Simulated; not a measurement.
The relaxed structure here is a generated cell of BP: the first start was made by a random draw of sites in a space group, and the end was not matched to a known phase here, so it may be hypothetical. Known forms of BP include space group No. 216.

One stationary structure of BP. Space group R32 (No. 155). All values below come from PBE (plane waves to 420 eV, PAW, scalar-relativistic).

```cif
data_B4P4
_chemical_formula_sum 'B4 P4'
_space_group_name_H-M_alt 'P 1'
_space_group_IT_number 1
_cell_length_a 5.29207
_cell_length_b 5.29207
_cell_length_c 5.29207
_cell_angle_alpha 85.472
_cell_angle_beta 85.472
_cell_angle_gamma 85.472
loop_
_space_group_symop_operation_xyz
  'x, y, z'
loop_
_atom_site_label
_atom_site_type_symbol
_atom_site_fract_x
_atom_site_fract_y
_atom_site_fract_z
_atom_site_occupancy
B1 B 0.50000 0.50000 0.50000 1
B2 B 0.27082 0.72918 0.50000 1
B3 B 0.50000 0.27082 0.72918 1
B4 B 0.72918 0.50000 0.27082 1
P1 P 0.70452 0.29548 0.00000 1
P2 P 0.00000 0.70452 0.29548 1
P3 P 0.29548 0.00000 0.70452 1
P4 P 0.00000 0.00000 0.00000 1
```

For BP, the volume per atom comes out as 18.36 Å³. The band gap comes out as no gap (metallic), the density of states at the Fermi level is about 0.50 states/eV/atom (0.05 eV Fermi–Dirac broadening, 9×9×9 k-mesh) and the shortest distances is B–B 1.65 Å; B–P 1.88 Å; P–P 2.12 Å. The k-mesh is 9×9×9.

Band energies at high-symmetry points (eV from the Fermi level; labels of this space group; no spin-orbit coupling), from −5 eV up to 3.7 eV:

```tsv
point	energies
Γ	-3.81 -3.81 -1.97 -1.61 -1.61 -0.42 1.75 1.75 2.17 2.19 2.72
T	-4.17 -4.17 -2.75 -2.75 -1.21 -1.20 -1.20 -0.10 0.15 1.13 1.13 1.28
H2	-4.24 -4.19 -2.88 -2.87 -1.46 -1.23 -0.93 0.05 0.14 0.97 1.25 1.49
H0	-4.24 -4.19 -2.88 -2.87 -1.46 -1.23 -0.93 0.05 0.14 0.97 1.25 1.49
L	-4.82 -3.92 -3.28 -1.47 -1.22 -1.08 -0.79 -0.10 0.55 2.12 2.18 3.20
S0	-4.65 -3.89 -3.87 -1.58 -0.98 -0.78 0.10 0.24 1.32 2.17 2.66 2.80 3.11
S2	-4.65 -3.89 -3.87 -1.58 -0.98 -0.78 0.10 0.24 1.32 2.17 2.66 2.80 3.11
F	-4.64 -3.89 -3.88 -1.59 -0.96 -0.76 0.11 0.26 1.31 2.17 2.67 2.83 3.11
```

The run was made without spin polarisation, so magnetic states were not tested.

The run could not lose the symmetry of its start: the end is stationary, and may be a saddle point rather than a minimum.
